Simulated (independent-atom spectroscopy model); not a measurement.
Ce₅Sn₃: neutron scattering length density

Material: Ce₅Sn₃, density 7.171 g/cm³ (from a cell in the Crystallography Open Database). Calculated from tabulated bound coherent scattering lengths (real part) and cross sections, with absorption scaled as 1/v; nuclear scattering only.

Wavelength 1 Å.

| Property | Result |
| --- | --- |
| Scattering length density | 1.75 × 10⁻⁶ Å⁻² |
| Critical q | 0.00938 Å⁻¹ |
| Absorption coefficient | 0.0114 cm⁻¹ |
| Incoherent coefficient | 0.000270 cm⁻¹ |
| N × coherent cross section (no crystal structure) | 0.120 cm⁻¹ |
| 1/e length, absorption and incoherent | 855 mm |
| X-ray scattering length density at Cu Kα (rₑNΣf₁, Henke) | 49.7 × 10⁻⁶ Å⁻² |
